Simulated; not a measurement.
# MgBr2, a known structure type with other elements, at an estimated volume

```yaml
crystal:
  lattice:
    - [3.81279, 0.00000, 0.00000]
    - [-1.90640, 3.30198, 0.00000]
    - [0.00000, 0.00000, 6.20665]
  atoms:
    - { symbol: Br, position: [0.33330, 0.66670, 0.23000] }
    - { symbol: Br, position: [0.66670, 0.33330, 0.77000] }
    - { symbol: Mg, position: [0.00000, 0.00000, 0.00000] }
```

The numbers come from plane-wave PAW DFT: r2SCAN, no spin polarisation, 500 eV, 8×8×4 Γ-centred k points, tetrahedron occupations. Nothing was relaxed.

(1) Give the Bader charges.

(2) Where is the largest force?

(3) Is it stable against the elements?

(4) Is there a gap, and of what kind?

Origin: a known structure type with other elements, at an estimated volume, so it need not be a known compound. Caveats: empty levels are not fully converged; forces and stress under tetrahedra may miss the slope of the energy.

Results:

(1) Bader charges in e: Mg +1.71, Br -0.86. In the mean Mg gives up most and Br takes most.

(2) The largest is on Br1 (and as large on other atoms): 0.53 eV/Å, components (0.00, 0.00, 0.53). It makes 123° with the line to a nearest neighbour, Mg3 at 2.62 Å.

(3) -1.70 eV an atom against the elements' usual phases (free molecules for gases, crystals otherwise, with no correction for O₂ or N₂), so it is bound against them; other compounds may still compete. Relaxing would lower it.

(4) The gap is 5.35 eV, direct at the points sampled. A semilocal functional usually gives too small a gap.

Timing: the run behind this (3 atoms in its input) took 17 s of wall time on one thread (processor not recorded). The program was a development build.
